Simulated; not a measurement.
The relaxed structure here is a generated cell of Pb: the first start was made by placing the elements on the sites of a structure type, and the end was not matched to a known phase here, so it may be hypothetical. Known forms of Pb include space group No. 225.

One stationary structure of Pb. Space group I4₁/amd (No. 141), AFLOW prototype A_tI4_141_a (A5, as in Sn). Computed with r2SCAN (plane waves to 500 eV, PAW, scalar-relativistic).

```cif
data_Pb2
_chemical_formula_sum 'Pb2'
_space_group_name_H-M_alt 'P 1'
_space_group_IT_number 1
_cell_length_a 4.69643
_cell_length_b 4.69643
_cell_length_c 4.69643
_cell_angle_alpha 97.233
_cell_angle_beta 97.233
_cell_angle_gamma 138.434
loop_
_space_group_symop_operation_xyz
  'x, y, z'
loop_
_atom_site_label
_atom_site_type_symbol
_atom_site_fract_x
_atom_site_fract_y
_atom_site_fract_z
_atom_site_occupancy
Pb1 Pb 0.75000 0.25000 0.50000 1
Pb2 Pb 0.00000 0.00000 0.00000 1
```

For Pb, the volume per atom is 32.13 Å³ and the band gap comes out as zero (metallic). The density of states at the Fermi level is about 0.53 states/eV/atom (0.05 eV Fermi–Dirac broadening, 16×16×16 k-mesh), the shortest distances is Pb–Pb 3.21 Å and the k-mesh is 16×16×16.

Band energies at high-symmetry points (eV from the Fermi level; labels of this space group; no spin-orbit coupling), from −5 eV up to 2.9 eV:

```csv
point,energies
Γ,-1.74 -1.74
X,0.86 0.86 1.10 1.10
M,-4.19 -4.19
Z,-2.46 -2.30 -2.30 2.05
Z0,-2.46 -2.30 -2.30 2.05
P,-3.00 -3.00
N,-2.83 -1.48 -0.79 2.66
```

No spin polarisation in the result.

The run could not lose the symmetry of its start: the end is stationary, and may be a saddle point rather than a minimum.

All atoms sit on sites fixed by symmetry, so only the cell could relax.
